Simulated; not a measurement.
Data:

SiOs:
Space group P2₁3 (No. 198); a = b = c = 4.758 Å, α = β = γ = 90.00°

| atom | site | symmetry | x | y | z |
|---|---|---|---|---|---|
| Si | 4a | .3. | 0.8355 | 0.8355 | 0.8355 |
| Os | 4a | .3. | 0.1236 | 0.1236 | 0.1236 |

This is the r²SCAN-relaxed structure.

### Question
All from r²SCAN in a plane-wave PAW code, unless another level is named. Give the hole effective mass.

### Answer
0.65, 1.2, 1.5 mₑ (principal values).

### Question
Give the band gap.

### Answer
0.61 eV (indirect).

### Question
Give the valence-band maximum.

### Answer
on the Γ–X line, 57 % of the way from Γ.

Space group P2_13. The first step of the workflow began from a Materials Project structure, measured or hypothetical; the Crystallography Open Database files this formula in space group No. 198, but the cells were not matched. Whether it is the stable phase at ambient conditions was not checked. The r²SCAN relaxation kept the symmetry of its start; whether a distortion lowers the energy is not shown. No spin polarisation was allowed. Scalar-relativistic: spin–orbit coupling is off unless named, which matters more the heavier the elements.

Potentials: the later of the program's two PAW sets.
